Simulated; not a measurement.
BeS:
```cif
data_Be4S4
_chemical_formula_sum 'Be4 S4'
_space_group_name_H-M_alt 'F-43m'
_space_group_IT_number 216
_space_group_name_Hall 'F -4 2 3'
_cell_length_a 4.87608
_cell_length_b 4.87608
_cell_length_c 4.87608
_cell_angle_alpha 90.000
_cell_angle_beta 90.000
_cell_angle_gamma 90.000
loop_
_atom_site_label
_atom_site_type_symbol
_atom_site_symmetry_multiplicity
_atom_site_Wyckoff_symbol
_atom_site_fract_x
_atom_site_fract_y
_atom_site_fract_z
_atom_site_occupancy
Be1 Be 4 b 0.50000 0.50000 0.50000 1
S1 S 4 d 0.75000 0.75000 0.75000 1
```
(The calculation used a cell of 2 atoms; values per cell refer to that cell.)

Relaxed with PBE.

Task: Decompose the optical modes at the zone centre into irreducible representations, and say which are infrared and Raman allowed.

Result: Point group -43m: Γ_opt = T2. Infrared: T2. Raman: T2.

Task: Assign frequencies (DFPT, PBE (plane waves, PAW); without the LO–TO term).

Result: T2 558 cm⁻¹.

The PBE relaxation kept the symmetry of its start; phonons on a q-mesh show no instability. The volume moved by 29 % from the start of the relaxation.

Potentials: the later of the program's two PAW sets.
